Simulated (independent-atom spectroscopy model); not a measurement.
Simulated ion backscattering from a thin film (Rutherford cross sections with L'Ecuyer screening, mean atomic weights, no energy loss or resonances); ideal resolution, and atoms about as light as the ion give no peak. Conditions: 3 MeV ⁷Li ions, scattering angle 120°.

Q: Every element of the compound shows at least one peak. Which elements are present, and in what ratio?

| energy (keV) | relative intensity |
| --- | --- |
| 931 | 81.4 |
| 1537 | 47.9 |
| 2243 | 100.0 |

In this model the signal per atom, relative to the largest, is 0.0679 for the peak at 931, 0.240 for the peak at 1537, 1.00 for the peak at 2243.

A: GeS₂F₁₂. Assignments: 931 F, 1537 S, 2243 Ge. Intensity over signal per atom gives F 81.4/0.0679 ≈ 1200, S 47.9/0.240 ≈ 200, Ge 100.0/1.00 ≈ 100, in the ratio 12 : 2 : 1.
